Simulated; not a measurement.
TaAgO3 (space group R-3c)

```
TaAgO3
1.0
    2.70645     1.56257     4.57259
   -2.70645     1.56257     4.57259
    0.00000    -3.12514     4.57259
Ta O Ag
2 6 2
Direct
  0.50000   0.50000   0.50000
  0.00000   0.00000   0.00000
  0.32457   0.17543   0.75000
  0.75000   0.32457   0.17543
  0.17543   0.75000   0.32457
  0.25000   0.67543   0.82457
  0.67543   0.82457   0.25000
  0.82457   0.25000   0.67543
  0.75000   0.75000   0.75000
  0.25000   0.25000   0.25000
```

A phonon eigenvector at Γ is frozen into this cell: atom i moves by Q times the vector below, so Q is the largest atomic displacement, in Å. The cell is held.

```tsv
atom	x	y	z
Ta1	0.000	0.000	0.203
Ta2	0.000	0.000	-0.203
O3	1.000	0.000	0.000
O4	-0.500	0.866	0.000
O5	-0.500	-0.866	0.000
O6	-0.500	0.866	0.000
O7	1.000	0.000	0.000
O8	-0.500	-0.866	0.000
```

Atoms not listed stay in place.

All values below come from LDA (plane waves to 420 eV, PAW, scalar-relativistic). k mesh 8×8×8 (Γ-centred), Fermi-Dirac smearing 0.05 eV. The energy includes the smearing's −TS. Compression counts positive. Spin-orbit coupling is left out, though Ta is heavy. TaAgO3 is run without spin polarisation. TaAgO3 was relaxed with its symmetry unable to fall. The relaxation of TaAgO3 began in R3c and ended in this group. ΔE is measured from the undisplaced structure.

```json
[
 {"Q (Å)": "-0.280", "ΔE (meV/cell)": "1751", "−dE/dQ from forces (eV/Å)": "13.519", "P (GPa)": "3.61"},
 {"Q (Å)": "-0.233", "ΔE (meV/cell)": "1186", "−dE/dQ from forces (eV/Å)": "10.753", "P (GPa)": "2.37"},
 {"Q (Å)": "-0.187", "ΔE (meV/cell)": "743", "−dE/dQ from forces (eV/Å)": "8.266", "P (GPa)": "1.45"},
 {"Q (Å)": "-0.140", "ΔE (meV/cell)": "411", "−dE/dQ from forces (eV/Å)": "6.002", "P (GPa)": "0.78"},
 {"Q (Å)": "-0.093", "ΔE (meV/cell)": "181", "−dE/dQ from forces (eV/Å)": "3.907", "P (GPa)": "0.33"},
 {"Q (Å)": "-0.047", "ΔE (meV/cell)": "45", "−dE/dQ from forces (eV/Å)": "1.925", "P (GPa)": "0.08"},
 {"Q (Å)": "0.000", "ΔE (meV/cell)": "0", "−dE/dQ from forces (eV/Å)": "0.000", "P (GPa)": "0.00"},
 {"Q (Å)": "0.047", "ΔE (meV/cell)": "45", "−dE/dQ from forces (eV/Å)": "-1.925", "P (GPa)": "0.08"},
 {"Q (Å)": "0.093", "ΔE (meV/cell)": "181", "−dE/dQ from forces (eV/Å)": "-3.907", "P (GPa)": "0.33"},
 {"Q (Å)": "0.140", "ΔE (meV/cell)": "411", "−dE/dQ from forces (eV/Å)": "-6.002", "P (GPa)": "0.78"},
 {"Q (Å)": "0.187", "ΔE (meV/cell)": "743", "−dE/dQ from forces (eV/Å)": "-8.266", "P (GPa)": "1.45"},
 {"Q (Å)": "0.233", "ΔE (meV/cell)": "1186", "−dE/dQ from forces (eV/Å)": "-10.753", "P (GPa)": "2.37"},
 {"Q (Å)": "0.280", "ΔE (meV/cell)": "1751", "−dE/dQ from forces (eV/Å)": "-13.519", "P (GPa)": "3.61"}
]
```

Read from the data:

The energy at Q = 0.280 Å is 1751 meV/cell. Space group of the distorted cell: R32 (No. 155), lowered from R-3c. Symmetry of the curve: even: the same for both signs. Shape of the curve: a single well with its minimum at or next to zero displacement. Harmonic wavenumber from the curvature (finite differences): 317 cm⁻¹. Wavenumber by perturbation theory (DFPT, on another k mesh): 317 cm⁻¹.

The 13 points together took roughly 7 core-minutes.

(For displaced atoms, the force is minus the slope of the energy, and its curvature is a force constant, which sets phonon frequencies.)
